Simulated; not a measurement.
Zn13Co:
```
CELL_PARAMETERS angstrom
      5.29840     3.74307     0.00000
     -5.29840     3.74307     0.00000
     -0.93212     0.00000     4.87655
ATOMIC_POSITIONS crystal
  Zn 0.78491 0.63168 0.31525
  Zn 0.63168 0.78491 0.68475
  Zn 0.21509 0.36832 0.68475
  Zn 0.36832 0.21509 0.31525
  Co 0.00000 0.00000 0.50000
  Zn 0.99672 0.64391 0.79997
  Zn 0.64391 0.99672 0.20003
  Zn 0.00328 0.35609 0.20003
  Zn 0.35609 0.00328 0.79997
  Zn 0.22231 0.77769 0.37044
  Zn 0.77769 0.22231 0.62956
  Zn 0.61313 0.38687 0.93336
  Zn 0.38687 0.61313 0.06664
  Zn 0.00000 0.00000 0.00000
```

This is the r²SCAN-relaxed structure.

### Question
All from DFT-r²SCAN with PAW potentials, unless another level is named. Give the density of states at the Fermi level.

### Answer
0.17 states/eV per atom (mean over ±0.08 eV).

### Question
And the formation energy from the elements (no fitted shifts)?

### Answer
-0.044 eV/atom.

Space group C2/m. The workflow started from an entry of the Crystallography Open Database (COD). Its standing as an ambient phase is unchecked. The cell was relaxed with r²SCAN under the symmetry of its start; its stability against distortions is not shown here. The workflow began spin-polarised and lost its moments. The cell computed holds one magnetic atom, so no antiferromagnetic order was within reach. The references are the lowest solids computed at this level, not always the standard phases.

Potentials: the later of the program's two PAW sets.
